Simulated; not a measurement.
Values for one crystal, relaxed and computed with plane-wave PAW PBEsol; other levels are named.

```yaml
volume_per_atom: 12.16 Å³
band_gap: 0.35 eV (indirect)
Formation energy from the elements (no fitted shifts): -1.73 eV/atom
HSE06 gap on the PBEsol cell: 1.94 eV
Poisson's ratio: 0.23
zone_centre_stability: unstable, softest mode 37i cm⁻¹
hill_bulk_and_shear_moduli: 123 and 81.4 GPa
```

Which compound is it?
A. BaGaHO2, P4/mmm (Ba on 1d, Ga on 1a, O on 2f, H on 1b)
B. CaO, rock salt
C. HfO2, Pbca (Hf on 8c, O on 8c, O on 8c)
D. SiO2, P4_2/nmc (Si on 2a, O on 4d)

A, BaGaHO2, P4/mmm (Ba on 1d, Ga on 1a, O on 2f, H on 1b)

The start of the workflow was typed in or built on a structure type; neither database checked (COD, Materials Project) lists it. Its standing as an ambient phase is unchecked. The PBEsol relaxation kept the symmetry of its start; phonons show weakly imaginary modes. The references are the lowest solids computed at this level, not always the standard phases (solids in place of the gases). Scalar-relativistic: spin–orbit coupling is off unless named, which matters more the heavier the elements.

Potentials: the earlier of the program's two PAW sets. The files were generated under PBE; for other functionals the program regenerates the frozen cores, and for LDA and PBEsol the local potential too.
